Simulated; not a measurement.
A distorted cell of Ge (space group I4_1/amd):

```yaml
crystal:
  lattice:
    - [-2.61487, 2.61487, 1.43092]
    - [2.61487, -2.61487, 1.43092]
    - [2.61487, 2.61487, -1.43092]
  atoms:
    - { symbol: Ge, position: [0.25000, 0.75000, 0.50000] }
    - { symbol: Ge, position: [0.50000, 0.50000, 0.00000] }
```

All values below come from PBEsol (plane waves to 420 eV, PAW, scalar-relativistic). k mesh 19×19×19 (Γ-centred), Fermi-Dirac smearing 0.05 eV. The energy includes the smearing's −TS. Compression counts positive. Ge was relaxed with its symmetry unable to fall. This structure of Ge comes from the Materials Project and wasn't matched to a measured cell, so whether it has been observed is unchecked; the measured ambient cells at hand have space group No. 227.

Question: Give the stress tensor in GPa and the pressure.

Answer: 
```
   -4.5      0.0      0.0
    0.0     -4.5      0.0
    0.0      0.0     -4.2
```
The pressure, a third of the trace, is -4.4 GPa.

Question: It is the relaxed cell scaled evenly to V/V₀ = 1.067, atoms relaxed where free. What is its energy relative to the relaxed cell?

Answer: 18 meV/atom.

(A scan under strain: stresses follow from slopes of the energy per volume, elastic moduli from its curvatures.)
